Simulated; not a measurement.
An input:

Input:
```yaml
crystal:
  lattice:
    - [2.4011415851, 1.3862997405, 8.6521852842]
    - [-2.4011415851, 1.3862997405, 8.6521852842]
    - [0.0, -2.7725994811, 8.6521852842]
  atoms:
    - { symbol: W, position: [0.0, 0.0, 0.0] }
    - { symbol: Co, position: [0.0911880642, 0.0911880642, 0.5815521011] }
    - { symbol: Co, position: [0.9088119358, 0.9088119358, 0.4184478989] }
    - { symbol: Co, position: [0.5815521011, 0.0911880642, 0.0911880642] }
    - { symbol: Co, position: [0.4184478989, 0.9088119358, 0.9088119358] }
    - { symbol: Co, position: [0.0911880642, 0.5815521011, 0.0911880642] }
    - { symbol: Co, position: [0.9088119358, 0.4184478989, 0.9088119358] }
    - { symbol: W, position: [0.1643532365, 0.1643532365, 0.1643532365] }
    - { symbol: W, position: [0.8356467635, 0.8356467635, 0.8356467635] }
    - { symbol: W, position: [0.3472104846, 0.3472104846, 0.3472104846] }
    - { symbol: W, position: [0.6527895154, 0.6527895154, 0.6527895154] }
    - { symbol: W, position: [0.4507974952, 0.4507974952, 0.4507974952] }
    - { symbol: W, position: [0.5492025048, 0.5492025048, 0.5492025048] }
kpoints:
  mp_grid: { grid: [10, 10, 10] }
  band_path:
    path:
      - [[0.0, 0.0, 0.0], [0.5, 0.5, 0.5], [0.8162185501, 0.1837814499, 0.5]]  # Γ-T-H_2
      - [[0.5, -0.1837814499, 0.1837814499], [0.5, 0.0, 0.0], [0.0, 0.0, 0.0], [0.3418907249, -0.3418907249, 0.0]]  # H_0-L-Γ-S_0
      - [[0.6581092751, 0.0, 0.3418907249], [0.5, 0.0, 0.5], [0.0, 0.0, 0.0]]  # S_2-F-Γ
    npoints: 9
basis: { xc_grid: 2 }
hamiltonian:
  xc: pbe
  pseudopotentials: { paw: { folder: ./paw }, kind: paw }
scf:
  n_extra_bands: 26
  convergence: { dr2_threshold: 0.0000000001 }
  occupations: { method: gaussian, width: 0.1 }
checkpoint: { write: metal.run }
output:
  forces: true
  stress: true
  eigenvalues: true
  cutoff_correction: 700 eV
  dos:
    e_range: [-15.0, 12.0]
    de: 0.05
    nscf_kmesh: { grid: [15, 15, 15] }
    projected: { site_lists: { cell: [Co, W] } }
```

Q: How many symmetry operations and irreducible k-points will the run report?

A: 12 operations, 116 of 1000 k-points.

Q: With a cutoff of 420 eV, how many plane waves at Γ?

A: 3353.

It took around 14 core-minutes (rough) on shared server cores.

Space group R-3m. The start of the workflow was typed in or built on a structure type; neither database checked (COD, Materials Project) lists it. Its standing as an ambient phase is unchecked. The PBE relaxation kept the symmetry of its start; whether a distortion lowers the energy is not shown. No spin polarisation was allowed. Scalar-relativistic: spin–orbit coupling is off unless named, which matters more the heavier the elements.

Potentials: the earlier of the program's two PAW sets.

The program is a plane-wave DFT code.
